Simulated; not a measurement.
Here is the system:

NbGa3:
```xyz
4
Lattice="-1.9124 1.9124 4.4007 1.9124 -1.9124 4.4007 1.9124 1.9124 -4.4007" Properties=species:S:1:pos:R:3 pbc="T T T"
Ga     0.0000     0.0000     4.4007
Ga     0.0000     1.9124     2.2003
Ga     1.9124     0.0000     2.2003
Nb     0.0000     0.0000     0.0000
```

This is the PBE-relaxed structure.

Problem. All from PBE (plane waves, PAW), unless another level is named. Give the density of states at the Fermi level.

Solution. 0.18 states/eV per atom (mean over ±0.08 eV).

Problem. Give the formation energy from the elements (no fitted shifts).

Solution. -0.30 eV/atom.

Space group I4/mmm. The workflow started from an entry of the Crystallography Open Database (COD, 293 K). Whether it is the stable phase at ambient conditions was not checked. The cell was relaxed with PBE under the symmetry of its start; whether a distortion lowers the energy is not shown. No spin polarisation was allowed. The references are the lowest solids computed at this level, not always the standard phases. Scalar-relativistic: spin–orbit coupling is off unless named, which matters more the heavier the elements.

Potentials: the later of the program's two PAW sets.
